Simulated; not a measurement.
With the unnamed program at the LDA level (PAW), ZrSiS in the tetragonal phase (P4/nmm; Zr on 2c, Si on 2a, S on 2c) relaxes to a = 3.498 Å, c = 7.974 Å. Against the elements it lies at -1.38 eV/atom, with no fitted shifts.

Electronic character: metallic (no gap).

An equation-of-state fit gives a bulk modulus of 147 GPa. The highest mode at Γ lies at 366 cm^-1.

The first step of the workflow began from a Materials Project structure, measured or hypothetical; the Crystallography Open Database files this formula in space group No. 129, but the cells were not matched. Whether it is the stable phase at ambient conditions was not checked. Symmetry was held in the LDA relaxation; of distortions, only those at the zone centre were tested. The run is not spin-polarised. As this level gives no gap, phonon frequencies hold no LO–TO term and depend on the k-mesh and smearing (Fermi–Dirac, 0.1 eV here). The references are the lowest solids computed at this level, not always the standard phases. Scalar-relativistic: spin–orbit coupling is off unless named, which matters more the heavier the elements.

Potentials: the later of the program's two PAW sets.
